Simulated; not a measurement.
Q: Free-standing sheets of Ge3H2, H-ended (110) sheet of 3 planes layer and WGe2N4, MA2Z4 (prismatic core, outer Z over the empty site)-type layer are relaxed with PBE (plane waves, PAW). Aligned at the vacuum level, what band offsets and what type of junction result?

A: Ge3H2: VBM -4.60, CBM -3.52 eV; WGe2N4: VBM -5.29, CBM -4.03 eV. Valence offset 0.69 eV (Ge3H2 higher), conduction offset 0.51 eV (WGe2N4 lower): type II (staggered).

Natural alignment of Kohn–Sham levels: no interface dipole, strain or quasiparticle shift.

All cells were relaxed under the symmetry of their starts (and spin orders); stability against distortions was not tested throughout. Rows with no word on spin ran without spin polarisation. Scalar-relativistic: spin–orbit coupling is off unless named, which matters more the heavier the elements. Constructed layers (a layer type filled with these elements): Ge3H2, H-ended (110) sheet of 3 planes layer; WGe2N4, MA2Z4 (prismatic core, outer Z over the empty site)-type layer.

Potentials: the later of the program's two PAW sets.

Edges and masses are those of Kohn–Sham bands, whose gap is no quasiparticle gap.
